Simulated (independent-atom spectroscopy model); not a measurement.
Simulated: angle-resolved photoelectron peak ratio of a uniform film on a substrate, with effective attenuation lengths from TPP-2M inelastic mean free paths (nominal band gaps) corrected for elastic scattering by the single-scattering albedo, Dirac-Hartree-Slater cross sections, magic-angle geometry in the dipole approximation. Angles are from the surface normal. Film AlN (3.01 g/cm³) on GaN (6.15 g/cm³), photon energy 9251.7 eV, peaks Al 1s (film) and Ga 2s (substrate).

Attenuation lengths: 12.6 nm for the film peak in the film, 13.0 nm for the substrate peak in the film and 9.61 nm in the substrate.

Question: The model is R = R∞·[1 − exp(−d/(L_f cos θ))]/exp(−d/(L_s cos θ)), with L_f and L_s the lengths of the film and substrate peaks in the film, and R∞ = 0.8121 the ratio of the two bulk signals. How thick is the film?

```tsv
emission angle (°)	film/substrate ratio
0	0.217
10	0.221
20	0.233
30	0.255
40	0.294
45	0.322
50	0.361
55	0.414
```

Answer: d = 3.0 nm. At normal emission 1 − exp(−d/L_f) = 0.212 and exp(−d/L_s) = 0.793, which gives R ≈ 0.217.
